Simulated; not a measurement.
Ru (hcp (Mg type), P6_3/mmc) at seven volumes, the unnamed program at the LDA level (PAW), shape and atoms relaxed at each. One row is withheld.

```csv
V (Å³/atom),P (GPa)
11.914,?
12.307,26.28
12.700,12.00
13.092,-0.01
13.485,-10.10
13.878,-18.57
14.271,-25.66
```

Question: Fit the shown pressures and predict the withheld one.

Answer: P = (3/2)B₀(x^(7/2) − x^(5/2))[1 + (3/4)(B′ − 4)(x − 1)] with x = (V₀/V)^(2/3). Least squares on the six rows gives V₀ = 13.092 Å³/atom, B₀ = 366 GPa, B′ = 4.82. At V = 11.914, x = 1.0649 and P = 43.34 GPa. The run itself gave 43.24 GPa.

The LDA relaxation kept the symmetry of its start; of distortions, only those at the zone centre were tested. The run is not spin-polarised.

Potentials: the earlier of the program's two PAW sets. The files were generated under PBE; for other functionals the program regenerates the frozen cores, and for LDA and PBEsol the local potential too.
